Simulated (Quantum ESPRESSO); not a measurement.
```
CELL_PARAMETERS angstrom
      5.01838     0.00000     0.00000
     -2.50919     4.34604     0.00000
      0.00000     0.00000     8.72966
ATOMIC_POSITIONS crystal
  Si 0.66667 0.33333 0.93547
  Si 0.33333 0.66667 0.43547
  Si 0.66667 0.33333 0.56453
  Si 0.33333 0.66667 0.06453
  O  0.00000 0.40936 0.00000
  O  0.59064 0.00000 0.50000
  O  0.59064 0.59064 0.00000
  O  0.00000 0.59064 0.50000
  O  0.40936 0.00000 0.00000
  O  0.40936 0.40936 0.50000
  O  0.66667 0.33333 0.75000
  O  0.33333 0.66667 0.25000
```
The cell was made here from a computed Materials Project entry: strained by +2 % along the unique axis and by -1 % across it, atoms relaxed (PBE without dispersion, pw.x of a modified build of Quantum ESPRESSO, symmetry kept). The parent is SiO2 in P6₃22; whether this form has been observed was not checked. Stability against distortions was not tested.

A lattice sum over point charges, one formal value an element (Si +4, O -2), with no Sternheimer factor, costs far less than a self-consistent run. Taken along the main axis of each site's self-consistent tensor, it gives:

```csv
site,"V along that axis, point charges (a.u.)"
"O1 (atoms 5, 6, 7, 8, 9, 10)",0.424
"O2 (atoms 11, 12)",0.479
```

Problem. How do the values of a PBE PAW density (pw.x of Quantum ESPRESSO, JTH datasets) with the all-electron reconstruction of Petrilli and co-workers compare?

Solution. 
```csv
site,"Vzz, PAW (a.u.)",PAW over point charges
O1,0.976,2.3
O2,1.078,2.3
```
  Cores are frozen. Against all-electron runs on small test molecules, this scheme's |Vzz| missed by −2 to +6 % on O.
